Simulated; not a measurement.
TiH$_{2}$ (space group I4/mmm)

```cif
data_H2Ti
_chemical_formula_sum 'Ti1 H2'
_space_group_name_H-M_alt 'P 1'
_space_group_IT_number 1
_cell_length_a 3.09238
_cell_length_b 3.09238
_cell_length_c 3.09238
_cell_angle_alpha 117.715
_cell_angle_beta 117.715
_cell_angle_gamma 94.006
loop_
_space_group_symop_operation_xyz
  'x, y, z'
loop_
_atom_site_label
_atom_site_type_symbol
_atom_site_fract_x
_atom_site_fract_y
_atom_site_fract_z
_atom_site_occupancy
Ti1 Ti 0.00000 0.00000 0.00000 1
H1 H 0.25000 0.75000 0.50000 1
H2 H 0.75000 0.25000 0.50000 1
```

Equation-of-state scan: isotropic scaling of the cell above, V₀ being its volume. Symmetry pins the atoms to their sites.

All values below come from PBE (plane waves to 420 eV, PAW, scalar-relativistic). k mesh 20×20×20 (Γ-centred), Fermi-Dirac smearing 0.05 eV. Energies are smeared free energies. Compression counts positive. This is one of several known forms of TiH2; the measured ambient cells at hand have space group No. 225. TiH2 is run without spin polarisation. TiH2 was relaxed with its symmetry unable to fall. The zero of ΔE is the relaxed starting cell.

Predict the ΔE (meV/atom) and P (GPa) at V/V₀ = 0.840, 0.872, 1.032, 1.128, 1.160.


```
V/V₀   ΔE (meV/atom)  P (GPa)
-----  -------------  -------
0.840            108     34.6
0.872             65     25.3
1.032              3     -4.2
1.128             42    -13.4
1.160             63    -15.6
```

(A scan under strain: stresses follow from slopes of the energy per volume, elastic moduli from its curvatures.)
